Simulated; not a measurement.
**Calculated with an electronic-structure code: Na, settings compared**

input.yaml:

```yaml
crystal:
  lattice:
    - [-2.161458, 2.161458, 2.161458]
    - [2.161458, -2.161458, 2.161458]
    - [2.161458, 2.161458, -2.161458]
  atoms:
    - { symbol: Na, position: [0.0, 0.0, 0.0] }
  symmetry: { tolerance: 0.0003 }
kpoints:
  mp_grid: { grid: [6, 6, 6], shift: [0, 0, 0] }
magnetization:
  spin_polarized: false
scf:
  occupations: { method: fermi_dirac }
hamiltonian:
  pseudopotentials: { kind: paw }
  xc: pbe
basis:
  ecutwfc: 420
output:
  forces: true
  stress: true
  eigenvalues: true
```

The command:

```bash
dft run input.yaml --threads 1 --pin off --max-ram 2560MiB --backend cpu --events-out ev --progress --plain --runs-dir out
```

Origin of the cell: a known structure type with other elements, at an estimated volume, so it need not be a known compound.

The smearing width isn't typed, so it takes its default of 0.1 eV.

Output of this run (shortened):

```
Pseudopotentials: kind: paw
Pseudopotential: Na, paw, valence charge 9, recommended cutoff 420 eV (normal), Na.paw
Functional definition: PBE
  exchange = pbe_x(kappa = kappa, mu = beta*pi^2/3)
  correlation = pbe_c(beta = beta)
Crystal: 1 atoms, lattice volume = 40.392 Å³
Basis set: ecut = 420 eV, 791 PW (Γ), exchange–correlation on 54×54×54 points (8 copies of the dense FFT grid, shifted against one another)
Bands: 9, of which v1, the nominal top of the filled ones, is band 5 counted from 1 (4 counted from 0)
Symmetry: 48 space group operations
Space group: Im-3m (ITA 229), of the structure as read, at distance tolerance 1.0e-3 Å
k-points: 16 of 216
Initial density: superposition of atomic densities (neutral atoms: chi_scale 0, normalization atom), corrected by the library's trained network
Functional: x = pbe(κ = 0.804, μ = 0.219515), c = pbe(β = 0.066725)
SCF iter   1: F=—  HF=-1486.399336 eV  Δρ=4.90e-4  dr2=4.79e-5
SCF iter   2: F=—  HF=-1486.399221 eV  Δρ=1.50e-4  dr2=4.93e-6
SCF iter   3: F=—  HF=-1486.399241 eV  Δρ=4.90e-5  dr2=7.15e-7
SCF iter   4: F=-1486.399246 eV  HF=-1486.399246 eV  Δρ=1.77e-5  dr2=5.02e-8
SCF iter   5: F=-1486.399246 eV  HF=-1486.399246 eV  Δρ=3.20e-6  dr2=1.50e-9
SCF iter   6: F=-1486.399246 eV  HF=-1486.399246 eV  Δρ=2.50e-7  dr2=9.87e-12
SCF 1 converged in 6 iterations: F = -1486.399246 eV  dr2 = 9.87e-12
SCF converged after 6 iterations
Free energy (F): -1486.399246 eV
Harris-Foulkes:  -1486.399246 eV  (|F-HF|=1.23e-11)
Internal energy: -1486.367752 eV  (E = F + TS)
E sigma→0 (E₀):  -1486.383499 eV
Entropy (-TS):   -0.031494 eV (-31.494 meV/atom)
Fermi energy:    1.400692 eV
--- Per-component energies (eV) ---
  E_band       = -244.711737
  E_kinetic    = 120.009969
  E_local      = -1467.447218  (includes V_loc(G=0)·N_el)
  E_nonlocal   = 115.050338
  E_hartree    = 538.360150
  E_xc         = -38.221681
  E_vxc        = -49.105417  (∫ρ·V_xc dr)
  E_paw        = -263.166255  (= ΣΔE_a)
  E_vpaw       = -39.939611  (= ΣTr[D̂ρ^β])
  E_aug_tail   = -0.000027  (compensation charges beyond the density's cutoff)
  E_ewald      = -490.953027
  E_smearing   = -0.031494  (= −TS)
  Σ components = -1486.399246   (vs F -1486.399246, Δ=0.00e0)
--- Forces (eV/Å), atoms counted from 1 ---
  atom   1  Na     0.000000     0.000000    -0.000000
  max |Σ_I F_I| component: 0.0 eV/Å
--- Stress (GPa, compression-positive) ---
       -0.495663       0.000000       0.000000
       -0.000000      -0.495663      -0.000000
       -0.000000      -0.000000      -0.495663
  P = ⅓ Tr σ = -0.4957 GPa (-4.957 kbar)
```

The same input was run again with these changes:

1. `basis.ecutwfc` 420 → "300 eV"
2. `basis.ecutwfc` 420 → "600 eV"
3. `kpoints.mp_grid.grid` [6, 6, 6] → [2, 2, 2]; `basis.ecutwfc` 420 → "44.1 Ry"; `scf.n_extra_bands` default → 1
4. `kpoints.mp_grid.grid` [6, 6, 6] → [6, 5, 7]; `scf.max_iter` default → 75

| run | end | SCF iterations | P (GPa) | max force component (eV/Å) | moment (μB) | ΔE(σ→0) (meV/atom) |
| --- | --- | --- | --- | --- | --- | --- |
| base | converged | 6 | -0.50 | 0.000 | – | 0 |
| 1 | converged | 6 | -0.50 | 0.000 | – | 47.84 |
| 2 | converged | 6 | -0.49 | 0.000 | – | -0.77 |
| 3 | converged | 6 | 1.12 | 0.000 | – | 921.88 |
| 4 | converged | 6 | -0.57 | 0.000 | – | -26.57 |

Energies are compared only where functional, datasets, charge and starting cell are the same.

Not properties of the system: run 1 (too coarse or loose: `basis.ecutwfc` = "300 eV"), run 3 (too coarse or loose: `kpoints.mp_grid.grid` = [2, 2, 2], `scf.n_extra_bands` = 1), run 4 (a mesh that breaks the symmetry).

Caveats of the base run: no moments, though an odd count or open d shells may carry them; the k mesh is coarse if the cell is a metal.

Run 1: the cutoff lies below the datasets' advice.
Run 4: the k mesh keeps only part of the crystal's symmetry.

The base run took 0.55 s on 1 thread of Arm Neoverse V1, with other jobs on the host, peak memory 0.25 GiB, from the program's own first density.
